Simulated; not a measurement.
ZrAs$_{4}$Ge$_{2}$:
```xyz
7
Lattice="3.8636 0.0000 0.0000 -1.9318 3.3460 0.0000 0.0000 0.0000 47.0000" Properties=species:S:1:pos:R:3 pbc="T T F"
As     0.0000     2.2306    18.4193
Ge     1.9318     1.1153    19.5271
As     1.9318     1.1153    21.9496
Zr     0.0000     0.0000    23.5000
As     0.0000     2.2306    25.0504
Ge     0.0000     2.2306    27.4729
As     1.9318     1.1153    28.5807
```
The layer is periodic in x and y and isolated along z.

In-plane strain on the PBE-relaxed layer, atoms relaxed; plane-wave PAW PBE. Strained cells keep their symmetry and size, so buckling under compression is not allowed; words on stability below refer to the unstrained layer.

```json
[
 {"strain x / y (%)": "-4 / -4", "ΔE (meV/atom)": "29.6", "tension xx (N/m)": "-6.98", "tension yy (N/m)": "-6.98", "thickness (Å)": "10.41", "work function (eV)": "4.43"},
 {"strain x / y (%)": "-2 / -2", "ΔE (meV/atom)": "___", "tension xx (N/m)": "___", "tension yy (N/m)": "___", "thickness (Å)": "___", "work function (eV)": "___"},
 {"strain x / y (%)": "-1 / 0", "ΔE (meV/atom)": "___", "tension xx (N/m)": "___", "tension yy (N/m)": "___", "thickness (Å)": "___", "work function (eV)": "___"},
 {"strain x / y (%)": "0 / 0", "ΔE (meV/atom)": "0.0", "tension xx (N/m)": "0.00", "tension yy (N/m)": "0.00", "thickness (Å)": "10.16", "work function (eV)": "4.57"},
 {"strain x / y (%)": "1 / 0", "ΔE (meV/atom)": "0.6", "tension xx (N/m)": "1.13", "tension yy (N/m)": "0.35", "thickness (Å)": "10.13", "work function (eV)": "4.58"},
 {"strain x / y (%)": "2 / 2", "ΔE (meV/atom)": "6.7", "tension xx (N/m)": "2.85", "tension yy (N/m)": "2.85", "thickness (Å)": "10.05", "work function (eV)": "4.62"},
 {"strain x / y (%)": "4 / 4", "ΔE (meV/atom)": "26.3", "tension xx (N/m)": "5.34", "tension yy (N/m)": "5.34", "thickness (Å)": "9.94", "work function (eV)": "4.67"}
]
```

Task: What belongs in the gaps?

Result: 
- -1 / 0, ΔE (meV/atom): 0.6
- -1 / 0, tension xx (N/m): -1.13
- -1 / 0, tension yy (N/m): -0.38
- -1 / 0, thickness (Å): 10.19
- -1 / 0, work function (eV): 4.55
- -2 / -2, ΔE (meV/atom): 7.0
- -2 / -2, tension xx (N/m): -3.18
- -2 / -2, tension yy (N/m): -3.18
- -2 / -2, thickness (Å): 10.29
- -2 / -2, work function (eV): 4.50

Space group P-3m1 (MA2Z4 (octahedral core, outer Z over the far inner Z)-type). The layer was typed in or built on a layer type; whether it exists free-standing was not checked. The PBE relaxation kept the symmetry of its start; whether a distortion lowers the energy is not shown. The run is not spin-polarised. Scalar-relativistic: spin–orbit coupling is off unless named, which matters more the heavier the elements.

Potentials: the later of the program's two PAW sets.
